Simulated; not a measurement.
Molecular dynamics on a 2×2×2 supercell (32 atoms) of SrHfN2 (ordering on rocksalt), relaxed with r2SCAN. Forces come from PBEsol: constant energy and volume (NVE), velocities drawn at 200 K, steps of 1 fs. Spin polarisation is off, nuclei are classical, and the run is far too short for thermal averages. The structure comes from a prototype and may be hypothetical.

```yaml
crystal:
  lattice:
    - [6.8954102405, 0.0, 0.0]
    - [0.0, 6.8954102405, 0.0]
    - [0.0, 0.0, 9.6014204993]
  atoms:
    - { symbol: Sr, position: [0.0, 0.0, 0.0] }
    - { symbol: "N", position: [0.0, 0.0, 0.25] }
    - { symbol: Hf, position: [0.25, 0.25, 0.25] }
    - { symbol: "N", position: [0.25, 0.25, 0.0] }
    - { symbol: Sr, position: [0.0, 0.0, 0.5] }
    - { symbol: "N", position: [0.0, 0.0, 0.75] }
    - { symbol: Hf, position: [0.25, 0.25, 0.75] }
    - { symbol: "N", position: [0.25, 0.25, 0.5] }
    - { symbol: Sr, position: [0.0, 0.5, 0.0] }
    - { symbol: "N", position: [0.0, 0.5, 0.25] }
    - { symbol: Hf, position: [0.25, 0.75, 0.25] }
    - { symbol: "N", position: [0.25, 0.75, 0.0] }
    - { symbol: Sr, position: [0.0, 0.5, 0.5] }
    - { symbol: "N", position: [0.0, 0.5, 0.75] }
    - { symbol: Hf, position: [0.25, 0.75, 0.75] }
    - { symbol: "N", position: [0.25, 0.75, 0.5] }
    - { symbol: Sr, position: [0.5, 0.0, 0.0] }
    - { symbol: "N", position: [0.5, 0.0, 0.25] }
    - { symbol: Hf, position: [0.75, 0.25, 0.25] }
    - { symbol: "N", position: [0.75, 0.25, 0.0] }
    - { symbol: Sr, position: [0.5, 0.0, 0.5] }
    - { symbol: "N", position: [0.5, 0.0, 0.75] }
    - { symbol: Hf, position: [0.75, 0.25, 0.75] }
    - { symbol: "N", position: [0.75, 0.25, 0.5] }
    - { symbol: Sr, position: [0.5, 0.5, 0.0] }
    - { symbol: "N", position: [0.5, 0.5, 0.25] }
    - { symbol: Hf, position: [0.75, 0.75, 0.25] }
    - { symbol: "N", position: [0.75, 0.75, 0.0] }
    - { symbol: Sr, position: [0.5, 0.5, 0.5] }
    - { symbol: "N", position: [0.5, 0.5, 0.75] }
    - { symbol: Hf, position: [0.75, 0.75, 0.75] }
    - { symbol: "N", position: [0.75, 0.75, 0.5] }
kpoints:
  mp_grid: { grid: [2, 2, 2] }
hamiltonian:
  xc: pbesol
scf:
  occupations: { method: fermi_dirac, width: 0.02 }
md:
  ensemble: nve
  temperature: 200
  timestep: 1.0
  n_steps: 20
  initial_velocities: maxwell_boltzmann
  seed: 6847
```

Command: `dft run input.yaml --threads 4 --pin off --max-ram 3686MiB --backend cpu --events-out ev --progress --plain --runs-dir out`. It took 4.5 min on 4 threads of Arm Neoverse V1, on a shared host; peak host memory 2.7 GiB.

| step | t (fs) | T (K) | free energy F from step 0 (meV/atom) | kinetic energy (meV/atom) | largest force (eV/Å) |
| --- | --- | --- | --- | --- | --- |
| 0 | 0 | 200 | 0.0 | 25.0 | 0.00 |
| 1 | 1 | 199 | 0.1 | 25.0 | 0.10 |
| 2 | 2 | 198 | 0.3 | 24.7 | 0.20 |
| 3 | 3 | 195 | 0.7 | 24.4 | 0.30 |
| 4 | 4 | 191 | 1.2 | 23.9 | 0.40 |
| 5 | 5 | 186 | 1.8 | 23.3 | 0.49 |
| 6 | 6 | 181 | 2.4 | 22.6 | 0.58 |
| 7 | 7 | 175 | 3.2 | 21.9 | 0.66 |
| 8 | 8 | 169 | 3.9 | 21.1 | 0.74 |
| 9 | 9 | 163 | 4.7 | 20.4 | 0.81 |
| 10 | 10 | 157 | 5.4 | 19.7 | 0.88 |
| 11 | 11 | 152 | 6.0 | 19.0 | 0.94 |
| 12 | 12 | 148 | 6.6 | 18.5 | 0.98 |
| 13 | 13 | 145 | 7.0 | 18.1 | 1.02 |
| 14 | 14 | 143 | 7.2 | 17.9 | 1.05 |
| 15 | 15 | 142 | 7.3 | 17.8 | 1.08 |
| 16 | 16 | 143 | 7.2 | 17.9 | 1.15 |
| 17 | 17 | 146 | 6.8 | 18.2 | 1.22 |
| 18 | 18 | 150 | 6.3 | 18.8 | 1.29 |
| 19 | 19 | 156 | 5.5 | 19.5 | 1.35 |
| 20 | 20 | 164 | 4.6 | 20.5 | 1.42 |

The temperature starts at 200 K, is lowest at step 15 (142 K, 15 fs) and ends at 164 K. The conserved energy stays within 0.02 meV an atom. 

Positions (Å) and forces (eV/Å) at step 20:
```
Sr  -0.021  -0.019   0.017     0.666   0.500  -0.169
N   -0.035   0.097   2.437    -0.017  -0.001  -0.561
Hf   1.743   1.705   2.432     0.005  -0.182   1.035
N    1.689   1.672  -0.150     0.551   0.693  -0.665
Sr  -0.022  -0.007   4.826     0.471   0.038  -0.200
N    0.110   0.054   7.211    -0.637   0.200  -0.148
Hf   1.738   1.732   7.209    -0.239  -0.655   1.239
N    1.721   1.745   4.751     0.180  -0.295  -1.048
Sr   0.000   3.467  -0.001     0.207  -0.523   0.271
N   -0.122   3.583   2.405     0.036   0.143  -0.120
Hf   1.727   5.178   2.363     0.101  -0.202   0.265
N    1.714   5.146   0.028     0.306   0.408   0.179
Sr   0.019   3.436   4.820    -0.475   0.184  -0.202
N   -0.076   3.571   7.238    -0.050  -0.297  -0.700
Hf   1.717   5.177   7.212    -0.038   0.246   0.191
N    1.704   5.139   4.780     0.045   0.620  -0.143
Sr   3.499   0.005  -0.025    -0.696  -0.078   0.268
N    3.429   0.047   2.371    -0.220   0.263   0.245
Hf   5.154   1.692   2.404     0.212   0.515   1.151
N    5.188   1.760  -0.059    -0.174  -0.433  -0.972
Sr   3.454  -0.019   4.820    -0.294   0.164  -0.391
N    3.386  -0.076   7.206     0.239   0.450  -0.282
Hf   5.177   1.705   7.196     0.377   0.517   1.134
N    5.167   1.739   4.672    -0.186  -0.180  -0.304
Sr   3.474   3.444  -0.037    -0.336   0.013   0.740
N    3.408   3.531   2.425    -0.101   0.006  -0.639
Hf   5.174   5.173   2.389     0.168  -0.505   0.606
N    5.223   5.218  -0.096    -0.812  -0.530  -0.276
Sr   3.431   3.486   4.835     0.379  -0.411  -0.637
N    3.362   3.469   7.194     0.096  -0.051   0.066
Hf   5.158   5.177   7.203     0.316  -0.424   0.242
N    5.174   5.196   4.863    -0.080  -0.193  -0.177
```
